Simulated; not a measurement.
A starting guess for MgZn₃O₄:

```xyz
16
Lattice="6.5000 0.0000 0.0000 -3.2500 5.6292 0.0000 0.0000 0.0000 5.1700" Properties=species:S:1:pos:R:3 pbc="T T T"
Mg     3.2500     1.8764     0.0000
O      3.2500     1.8764     1.9853
Zn     4.8750     0.9382     2.5850
O      4.8750     0.9382     4.5703
Zn     1.6250     4.6910     0.0000
O      1.6250     4.6910     1.9853
Zn     3.2500     3.7528     2.5850
O      3.2500     3.7528     4.5703
Zn     0.0000     1.8764     0.0000
O      0.0000     1.8764     1.9853
Zn     1.6250     0.9382     2.5850
O      1.6250     0.9382     4.5703
Zn    -1.6250     4.6910     0.0000
O     -1.6250     4.6910     1.9853
Mg     0.0000     3.7528     2.5850
O      0.0000     3.7528     4.5703
```

### Question
What pressure and largest force component does PBE in a plane-wave PAW code find here?

### Answer
5.4 GPa and 0.22 eV/Å.

### Question
Cell and atoms are relaxed under the start's symmetry. What changes?

### Answer
The volume grows by 4.0 % and the energy changes by -9 meV/atom; space group P6_3mc. Structure at the end of this first relaxation, on a coarse k-mesh:
```xyz
16
Lattice="6.5670 0.0000 0.0000 -3.2835 5.6872 0.0000 0.0000 0.0000 5.2665" Properties=species:S:1:pos:R:3 pbc="T T T"
Mg     3.2835     1.8957     0.0086
O      3.2835     1.8957     2.0060
Zn     4.9339     0.9429     2.6409
O      4.9152     0.9536     4.6505
Zn     1.6504     4.7443     0.0077
O      1.6317     4.7335     2.0172
Zn     3.2835     3.8014     2.6409
O      3.2835     3.7799     4.6505
Zn     0.0000     1.8858     0.0077
O      0.0000     1.9073     2.0172
Zn     1.6331     0.9429     2.6409
O      1.6518     0.9536     4.6505
Zn    -1.6504     4.7443     0.0077
O     -1.6317     4.7335     2.0172
Mg     0.0000     3.7914     2.6419
O      0.0000     3.7914     4.6392
```

The start of the workflow was typed in or built on a structure type; neither database checked (COD, Materials Project) lists it. Whether it is the stable phase at ambient conditions was not checked. Symmetry was held in the PBE relaxation; whether a distortion lowers the energy is not shown.

Potentials: the earlier of the program's two PAW sets.
